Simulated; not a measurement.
SiCO4 in space group I-4 (No. 82; Si on 2a, C on 2c, O on 8g), the unnamed program at the PBE level (PAW), all energies at zero smearing, with the estimated change up to a 700 eV cutoff added, with one set of potentials and settings (totals compare only within such a set). Cell of 6 atoms (1 Si, 1 C, 4 O): -3157.412 eV.

```
element                            reference phase  E (eV/atom)
-------  -----------------------------------------  -----------
Si                      Fd-3m, 2 atoms in the cell    -635.8096
C                    P6_3/mmc, 4 atoms in the cell    -250.9479
O        C2/m, 4 atoms in the cell, spin-polarised    -565.0000
```

Formation energy per atom, worked out: (-3157.412 − 1×(-635.8096) − 1×(-250.9479) − 4×(-565.0000))/6 = -1.776 eV/atom (-171 kJ per mol of atoms), at 0 K, without zero-point energy or fitted corrections.

The start of the workflow was typed in or built on a structure type; neither database checked (COD, Materials Project) lists it. Whether it is the stable phase at ambient conditions was not checked. The cell was relaxed with PBE under the symmetry of its start; its stability against distortions is not shown here. The volume moved by 18 % from the start of the relaxation. The references are the lowest solids computed at this level, not always the standard phases (solids in place of the gases).

Potentials: the later of the program's two PAW sets.
